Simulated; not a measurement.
## Map of one atom of the cell for GeTe (alpha-GeTe type, space group R3m)

Starting cell, GeTe (alpha-GeTe type, space group R3m):

```
GeTe
1.0
    4.22663     2.44024     7.27983
   -2.11331     1.22012     3.63992
    0.00000    -2.44024     3.63992
Ge Te
2 2
Direct
  0.11712   0.23423   0.23423
  0.61712   0.23423   0.23423
  0.38288   0.76577   0.76577
  0.88288   0.76577   0.76577
```

In this cell atom 3 (Te, nearest neighbour Ge at 2.852 Å; its periodic images, 4.2 Å or more away, move with it) is moved by u·(0.707, 0.707, 0.000) + v·(0.000, 0.000, 1.000); the rest is frozen.

Method: PBE (plane waves to 420 eV, PAW, scalar-relativistic). k mesh 4×8×8 (Γ-centred), Fermi-Dirac smearing 0.05 eV. E stands for the smeared free energy. Points where atoms come too close for the PAW data are left out (x in tables, blank in figures). As the smearing reaches across the gap at some points, energies and forces of such displacements shift with the k mesh and the smearing. Fu and Fv are the components of the force on the atom. GeTe was relaxed with its symmetry unable to fall. Spin-orbit coupling is left out, though Te is heavy. The zero of ΔE is the undisplaced structure. Axes are in Å.

ΔE (meV/cell), with u across and v down:

| v \ u | -0.710 | -0.355 | 0.000 | 0.355 | 0.710 |
|---|---|---|---|---|---|
| -0.710 | 1500 | 888 | 687 | 872 | 1823 |
| -0.355 | 1035 | 390 | 219 | 368 | 992 |
| 0.000 | 1400 | 281 | 0 | 228 | 921 |
| 0.355 | 2911 | 755 | 272 | 688 | 1731 |
| 0.710 | x | 1789 | 1030 | 1720 | 3337 |

Fv (eV/Å), with u across and v down:

```tsv
v \ u	-0.710	-0.355	0.000	0.355	0.710
-0.710	2.35	1.86	1.52	1.79	3.45
-0.355	0.25	0.93	1.08	1.01	1.30
0.000	-2.48	-0.44	0.01	-0.37	-0.98
0.355	-6.10	-2.24	-1.55	-2.22	-3.55
0.710	x	-3.37	-2.54	-3.38	-5.22
```

Key numbers:

```
Item                                                      Value
------------------------  -------------------------------------
Lowest place on the grid  u = 0.000 Å, v = 0.000 Å (0 meV/cell)
```

(A displaced cell: forces are minus the slopes of the energy, force constants its curvatures, and phonons follow from these.)
